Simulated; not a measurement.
# SnO with Pb replacing Sn: do the settings matter for the field gradients?

This input was run with an electronic-structure code:

```yaml
crystal:
  lattice:
    - [7.62739044, 0.0, 0.0]
    - [0.0, 7.62739044, 0.0]
    - [0.0, 0.0, 9.7738266]
  atoms:
    - { symbol: Pb, position: [0.0, 0.25, 0.11768693] }
    - { symbol: Sn, position: [0.0, 0.25, 0.61768693] }
    - { symbol: Sn, position: [0.0, 0.75, 0.11768693] }
    - { symbol: Sn, position: [0.0, 0.75, 0.61768693] }
    - { symbol: Sn, position: [0.5, 0.25, 0.11768693] }
    - { symbol: Sn, position: [0.5, 0.25, 0.61768693] }
    - { symbol: Sn, position: [0.5, 0.75, 0.11768693] }
    - { symbol: Sn, position: [0.5, 0.75, 0.61768693] }
    - { symbol: Sn, position: [0.25, 0.0, 0.38231307] }
    - { symbol: Sn, position: [0.25, 0.0, 0.88231307] }
    - { symbol: Sn, position: [0.25, 0.5, 0.38231307] }
    - { symbol: Sn, position: [0.25, 0.5, 0.88231307] }
    - { symbol: Sn, position: [0.75, 0.0, 0.38231307] }
    - { symbol: Sn, position: [0.75, 0.0, 0.88231307] }
    - { symbol: Sn, position: [0.75, 0.5, 0.38231307] }
    - { symbol: Sn, position: [0.75, 0.5, 0.88231307] }
    - { symbol: O, position: [0.25, 0.25, 0.0] }
    - { symbol: O, position: [0.25, 0.25, 0.5] }
    - { symbol: O, position: [0.25, 0.75, 0.0] }
    - { symbol: O, position: [0.25, 0.75, 0.5] }
    - { symbol: O, position: [0.75, 0.25, 0.0] }
    - { symbol: O, position: [0.75, 0.25, 0.5] }
    - { symbol: O, position: [0.75, 0.75, 0.0] }
    - { symbol: O, position: [0.75, 0.75, 0.5] }
    - { symbol: O, position: [0.0, 0.0, 0.0] }
    - { symbol: O, position: [0.0, 0.0, 0.5] }
    - { symbol: O, position: [0.0, 0.5, 0.0] }
    - { symbol: O, position: [0.0, 0.5, 0.5] }
    - { symbol: O, position: [0.5, 0.0, 0.0] }
    - { symbol: O, position: [0.5, 0.0, 0.5] }
    - { symbol: O, position: [0.5, 0.5, 0.0] }
    - { symbol: O, position: [0.5, 0.5, 0.5] }
kpoints:
  mp_grid: { grid: [3, 3, 2] }
scf:
  occupations: { method: fermi_dirac, width: 0.01 }
  max_iter: 75
hamiltonian:
  xc: pbe
  pseudopotentials: { kind: paw }
  hubbard: { sites: [{ species: Sn, l: p, u_eff: -5.0 }] }
output:
  forces: true
  stress: true
  populations: true
  efg:
    quadrupole_moments_barn: { Sn: -0.132, O: -0.02558 }
    contact_densities: true
```

The quadrupole moment typed for Sn is that of the 23.9 keV Mössbauer state of ¹¹⁹Sn; the ground state has I = 1/2 and no quadrupole moment.

It converged. Of its output the block on the nuclei alone is shown, without the SCF iterations, energies, forces and stress (one atom of each set):

```
--- PAW observables at the nuclei: V_zz in 10²¹ V/m², potentials from the cell's mean, atoms counted from 1 ---
  atom   1  Pb V_zz =   -22.301853   η = 0.0000   by run symmetry: allowed
            electrostatic potential = -17478.944613 V   contact ρ = 16532382.194345 e/Å³
  atom   2  Sn V_zz =   -13.499116   η = 0.0000   by run symmetry: allowed   C_q = +43.0857 MHz
            electrostatic potential = -8173.086169 V   contact ρ = 1236404.671713 e/Å³
  atom   3  Sn V_zz =   -13.690683   η = 0.0811   by run symmetry: allowed   C_q = +43.6972 MHz
            electrostatic potential = -8173.097574 V   contact ρ = 1236400.705024 e/Å³
  atom   4  Sn V_zz =   -13.508459   η = 0.0028   by run symmetry: allowed   C_q = +43.1156 MHz
            electrostatic potential = -8173.090076 V   contact ρ = 1236405.120499 e/Å³
  atom   7  Sn V_zz =   -13.635890   η = 0.0000   by run symmetry: allowed   C_q = +43.5223 MHz
            electrostatic potential = -8173.085056 V   contact ρ = 1236402.315155 e/Å³
  atom   8  Sn V_zz =   -13.530886   η = 0.0000   by run symmetry: allowed   C_q = +43.1871 MHz
            electrostatic potential = -8173.098500 V   contact ρ = 1236405.584388 e/Å³
  atom   9  Sn V_zz =   -13.965437   η = 0.0140   by run symmetry: allowed   C_q = +44.5741 MHz
            electrostatic potential = -8173.049712 V   contact ρ = 1236404.387789 e/Å³
  atom  10  Sn V_zz =   -13.518652   η = 0.0113   by run symmetry: allowed   C_q = +43.1481 MHz
            electrostatic potential = -8173.130610 V   contact ρ = 1236402.668416 e/Å³
  atom  17  O  V_zz =    -2.074227   η = 0.2813   by run symmetry: allowed   C_q = +1.2830 MHz
            electrostatic potential = -625.020057 V   contact ρ = 2159.509463 e/Å³
  atom  18  O  V_zz =    +0.503512   η = 0.0059   by run symmetry: allowed   C_q = -0.3114 MHz
            electrostatic potential = -624.730537 V   contact ρ = 2159.608448 e/Å³
  atom  19  O  V_zz =    +0.637986   η = 0.0271   by run symmetry: allowed   C_q = -0.3946 MHz
            electrostatic potential = -624.777416 V   contact ρ = 2159.591139 e/Å³
  atom  20  O  V_zz =    +0.515856   η = 0.4527   by run symmetry: allowed   C_q = -0.3191 MHz
            electrostatic potential = -624.712173 V   contact ρ = 2159.557476 e/Å³
```

Question: Can these gradients be trusted, and how do they compare with a run on standard settings?

Answer: No. Against the standard input the change is `hamiltonian.hubbard`: not typed → {sites: [{species: Sn, l: p, u_eff: -5.0}]}; `scf.max_iter`: not typed → 75. A site carries the number of its first atom; V_zz in 10²¹ V/m².

| site | atom | V_zz standard | η standard | V_zz here | η here |
| --- | --- | --- | --- | --- | --- |
| Pb | 1 | -25.7 | 0.00 | -22.3 | 0.00 |
| Sn2 | 2 | -17.46 | 0.00 | -13.50 | 0.00 |
| Sn3 | 3 | -17.71 | 0.03 | -13.69 | 0.08 |
| Sn4 | 4 | -17.40 | 0.00 | -13.51 | 0.00 |
| Sn7 | 7 | -17.61 | 0.00 | -13.64 | 0.00 |
| Sn8 | 8 | -17.41 | 0.00 | -13.53 | 0.00 |
| Sn9 | 9 | -17.66 | 0.01 | -13.97 | 0.01 |
| Sn10 | 10 | -17.51 | 0.01 | -13.52 | 0.01 |
| O17 | 17 | -0.86 | 0.07 | -2.07 | 0.28 |
| O18 | 18 | 0.051 | 0.25 | 0.50 | 0.01 |
| O19 | 19 | 0.13 | 0.05 | 0.64 | 0.03 |
| O20 | 20 | -0.13 | 0.40 | 0.52 | 0.45 |

The largest change of V_zz along a kept axis is on Sn3, from -17.71 to -13.69. In per cent, |V_zz| changes by -13 on Pb, -23 to -21 on Sn (all sites that start above 2). Where |V_zz| stays above 0.1 and the axes keep their order, η moves most on O17, from 0.07 to 0.28. On O20 the largest principal value lies along another axis in the second run, so the two V_zz can't be compared directly. The gap closes in the changed run, so its gradients also hang on the k-mesh and the smearing. SCF iterations: 8 and 12. The changed input holds a negative U, so its numbers aren't properties of the crystal.

On the reference run: The defect repeats with the cell of 32 atoms, so it feels its images: sites between two images don't show the values beside a lone defect, and zeros or small values of η there can come from the images' arrangement. O and Sn carry a gradient in the pure host already, so the values there aren't the defect's effect alone. Spin–orbit coupling is left out, which by the program's warning shifts gradients at and beside heavy atoms such as Pb by some per cent, and by up to a factor of two. With a gap of 0.2 eV on this mesh, small gradients can still move by 0.1 × 10²¹ V/m² or more as the k-mesh gets denser. The neighbours have not yet relaxed around the defect (largest force 2.6 eV/Å), so a real crystal will differ.

Of two timed runs behind this (inputs of 32 atoms), the shorter took 92 s of wall time and the longer 2.1 min, on one thread of Arm Neoverse V2. Launch command: `dft run input.yaml --threads 1 --pin off --max-ram 3072MiB --backend cpu --events-out ev --progress --plain --runs-dir out`. The machines were shared with other jobs. The program was a development build.
